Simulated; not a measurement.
ZrO2 (space group Pnma)

```yaml
crystal:
  lattice:
    - [7.58045, 0.00000, 0.00000]
    - [0.00000, 3.39862, 0.00000]
    - [0.00000, 0.00000, 5.34845]
  atoms:
    - { symbol: Zr, position: [0.83070, 0.25000, 0.14527] }
    - { symbol: Zr, position: [0.16930, 0.75000, 0.85473] }
    - { symbol: Zr, position: [0.66930, 0.75000, 0.64527] }
    - { symbol: Zr, position: [0.33070, 0.25000, 0.35473] }
    - { symbol: O, position: [0.11057, 0.25000, 0.10707] }
    - { symbol: O, position: [0.88943, 0.75000, 0.89293] }
    - { symbol: O, position: [0.38943, 0.75000, 0.60707] }
    - { symbol: O, position: [0.61057, 0.25000, 0.39293] }
    - { symbol: O, position: [0.35855, 0.75000, 0.12794] }
    - { symbol: O, position: [0.64145, 0.25000, 0.87206] }
    - { symbol: O, position: [0.14145, 0.25000, 0.62794] }
    - { symbol: O, position: [0.85855, 0.75000, 0.37206] }
```

Method: LDA (plane waves to 420 eV, PAW, scalar-relativistic). DFPT wavenumbers on a 4×8×6 k mesh, in cm⁻¹; i marks imaginary ones, q is in fractions of the reciprocal vectors of the cell shown, and the three acoustic modes at Γ are left out. The non-analytic (LO-TO) term is not included, so polar modes at Γ have their transverse values. This structure of ZrO2 comes from the Materials Project and wasn't matched to a measured cell, so whether it has been observed is unchecked; the measured ambient cells at hand have space group No. 14 or 29 or 137 or 225. ZrO2 is run without spin polarisation. ZrO2 was relaxed with its symmetry unable to fall.

Question: Does any mode at Γ come out imaginary?

Answer: No imaginary mode at these points (lowest 98 cm⁻¹ at Γ); other wave vectors were not tested.

Question: List the wavenumbers at Γ, with degeneracies.

Answer: 
```csv
q,wavenumbers (cm⁻¹)
Γ,"98, 124, 170, 175, 199, 211, 214, 239, 306, 327, 330, 344, 348, 358, 362, 398, 402, 407, 430, 434, 477, 500, 510, 519, 529, 538, 544, 567, 588, 611, 658, 678, 714"
```
